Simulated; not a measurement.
**AcSb (CrB-type structure)**

The computed numbers are results of PBE, scalar-relativistic (no spin polarisation) in a plane-wave PAW code at 600 eV, 8×8×8 k-mesh, Gaussian smearing of 0.05 eV. The datasets are the program's generated set soft_2.

```xyz
4
Lattice="2.2317 -6.3615 0.0000 2.2317 6.3615 0.0000 0.0000 0.0000 5.1648" Properties=species:S:1:pos:R:3 pbc="T T T"
Ac    2.2317   -4.7890    1.2912
Ac    2.2317    4.7890    3.8736
Sb    2.2317   -1.4466    1.2912
Sb    2.2317    1.4466    3.8736
```

The cell came from substitution into a structure type; whether the compound takes it is for experiment to say.

The cell above was scaled in volume, and shape and atoms were relaxed at each volume within its symmetry. Energies are counted from the cell above.

Cell and atoms are those of this level's equilibrium.

```
V (Å³/atom)  ΔE (meV/atom)  P from the stress (GPa)
     34.647          17.93                     3.01
     35.197           9.22                     2.11
     35.930           2.23                     1.00
     36.663           0.00                     0.00
     37.396           2.05                    -0.89
     38.130           7.63                    -1.60
     39.229          22.00                    -2.56
     40.329          42.08                    -3.26
```

Problem. Do the energies and the pressures agree? Compare −ΔE/ΔV between neighbouring points (1 meV/Å³ = 0.1602 GPa) with the mean of their pressures.

Solution. 
```csv
interval (Å³/atom),−ΔE/ΔV (GPa),mean P (GPa)
34.65 to 35.20,2.5,2.6
35.20 to 35.93,1.5,1.6
35.93 to 36.66,0.5,0.5
36.66 to 37.40,-0.4,-0.4
37.40 to 38.13,-1.2,-1.2
38.13 to 39.23,-2.1,-2.1
39.23 to 40.33,-2.9,-2.9
```
They differ by 0.03 GPa at most.

Problem. What do the two routes give for V0, B0 and B0′?

Solution. A third-order Birch–Murnaghan fit of the energies: V0 = 36.66 Å³/atom, B0 = 46 GPa, B0′ = 5.7. A polynomial of P in ln V, with B = −dP/d ln V at P = 0: V0 = 36.67 Å³/atom, B0 = 46 GPa, B0′ = 5.3. B0′ isn't converged to its last digit.

B0·V0 = 45.6 GPa × 36.66 Å³ = 10.42 eV/atom sets the scale: near the minimum ΔE ≈ ½ B0 V0 x², with x = V/V0 − 1, and a pressure of 0.5 GPa squeezes the volume by about 1 %. At the ends of the curve: x = −5.5 % predicts 15.8 meV/atom and the run gives 17.9; x = +10.0 % predicts 52.1 meV/atom and the run gives 42.1. Compression costs more and expansion less than the parabola says, since the crystal stiffens as it shrinks; B0′ measures that.

For elements this heavy, spin–orbit coupling would shift levels and gaps; it isn't included here. The run is a metal.

Wall-clock times with 4 atoms in the input, where recorded: PBE fixed-volume relaxation (7 runs), 2 to 4.2 min each; PBE single point, 3.6 min. They ran on 2 threads (processor not recorded). The times give a sense of scale, and aren't a controlled comparison. The program was a development build.
